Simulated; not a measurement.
A run that asked for the observables at the nuclei.

```yaml
crystal:
  lattice:
    - [-7.416255, 7.416255, 3.784182]
    - [7.416255, -7.416255, 3.784182]
    - [7.416255, 7.416255, -3.784182]
  atoms:
    - { symbol: Ba, position: [0.759039, 0.084469, 0.843508] }
    - { symbol: Ba, position: [0.240961, 0.915531, 0.156492] }
    - { symbol: Ba, position: [0.915531, 0.759039, 0.67457] }
    - { symbol: Ba, position: [0.084469, 0.240961, 0.32543] }
    - { symbol: Ba, position: [0.2852905, 0.4429645, 0.728255] }
    - { symbol: Ba, position: [0.7147095, 0.5570355, 0.271745] }
    - { symbol: Ba, position: [0.5570355, 0.2852905, 0.842326] }
    - { symbol: Ba, position: [0.4429645, 0.7147095, 0.157674] }
    - { symbol: Ba, position: [0.75, 0.25, 0.5] }
    - { symbol: Ba, position: [0.25, 0.75, 0.5] }
    - { symbol: Al, position: [0.324253, 0.15849, 0.482743] }
    - { symbol: Al, position: [0.675747, 0.84151, 0.517257] }
    - { symbol: Al, position: [0.84151, 0.324253, 0.165763] }
    - { symbol: Al, position: [0.15849, 0.675747, 0.834237] }
    - { symbol: Al, position: [0.247456, 0.247456, 0.0] }
    - { symbol: Al, position: [0.752544, 0.752544, 0.0] }
    - { symbol: F, position: [0.691256, 0.629731, 0.839459] }
    - { symbol: F, position: [0.790272, 0.851797, 0.160541] }
    - { symbol: F, position: [0.851797, 0.691256, 0.061525] }
    - { symbol: F, position: [0.629731, 0.790272, 0.938475] }
    - { symbol: F, position: [0.308744, 0.370269, 0.160541] }
    - { symbol: F, position: [0.209728, 0.148203, 0.839459] }
    - { symbol: F, position: [0.148203, 0.308744, 0.938475] }
    - { symbol: F, position: [0.370269, 0.209728, 0.061525] }
    - { symbol: F, position: [0.573072, 0.366151, 0.604157] }
    - { symbol: F, position: [0.761994, 0.968915, 0.395843] }
    - { symbol: F, position: [0.968915, 0.573072, 0.206921] }
    - { symbol: F, position: [0.366151, 0.761994, 0.793079] }
    - { symbol: F, position: [0.426928, 0.633849, 0.395843] }
    - { symbol: F, position: [0.238006, 0.031085, 0.604157] }
    - { symbol: F, position: [0.031085, 0.426928, 0.793079] }
    - { symbol: F, position: [0.633849, 0.238006, 0.206921] }
    - { symbol: F, position: [0.918846, 0.054534, 0.640974] }
    - { symbol: F, position: [0.41356, 0.277872, 0.359026] }
    - { symbol: F, position: [0.277872, 0.918846, 0.864312] }
    - { symbol: F, position: [0.054534, 0.41356, 0.135688] }
    - { symbol: F, position: [0.081154, 0.945466, 0.359026] }
    - { symbol: F, position: [0.58644, 0.722128, 0.640974] }
    - { symbol: F, position: [0.722128, 0.081154, 0.135688] }
    - { symbol: F, position: [0.945466, 0.58644, 0.864312] }
    - { symbol: F, position: [0.263955, 0.264597, 0.528552] }
    - { symbol: F, position: [0.736045, 0.735403, 0.471448] }
    - { symbol: F, position: [0.735403, 0.263955, 0.999358] }
    - { symbol: F, position: [0.264597, 0.736045, 0.000642] }
    - { symbol: F, position: [0.617789, 0.95009, 0.567879] }
    - { symbol: F, position: [0.382211, 0.04991, 0.432121] }
    - { symbol: F, position: [0.04991, 0.617789, 0.667699] }
    - { symbol: F, position: [0.95009, 0.382211, 0.332301] }
    - { symbol: F, position: [0.116261, 0.42063, 0.536891] }
    - { symbol: F, position: [0.883739, 0.57937, 0.463109] }
    - { symbol: F, position: [0.57937, 0.116261, 0.695631] }
    - { symbol: F, position: [0.42063, 0.883739, 0.304369] }
    - { symbol: F, position: [0.0, 0.0, 0.0] }
    - { symbol: F, position: [0.5, 0.5, 0.0] }
kpoints:
  mp_grid: { grid: [4, 4, 4] }
scf:
  occupations: { method: fermi_dirac, width: 0.02 }
hamiltonian:
  xc: r2scan
  pseudopotentials: { kind: paw }
output:
  forces: true
  stress: true
  populations: true
  efg:
    quadrupole_moments_barn: { Ba: 0.236, Al: 0.1466 }
    contact_densities: true
```

```sh
dft run input.yaml --threads 1 --pin off --max-ram 3072MiB --backend cpu --events-out ev --progress --plain --runs-dir out
```

Q: How does the run end?

A: It stops for lack of memory under the cap. The program says:

```
Error: memory limit exceeded: the `scf loop` phase needs 3.61 GiB against the run's memory maximum of 3.00 GiB; largest carriers: wavefunctions 1.08 GiB, ion tables 0.92 GiB, eigensolver slots 0.37 GiB, projector tables 0.28 GiB, unmodelled-tail allowance 0.28 GiB …
```

Run time: the run behind this (54 atoms in its input) lasted 4.1 s of wall time on one thread of Arm Neoverse V1. The host was shared, so the time is rough. The program was a development build.
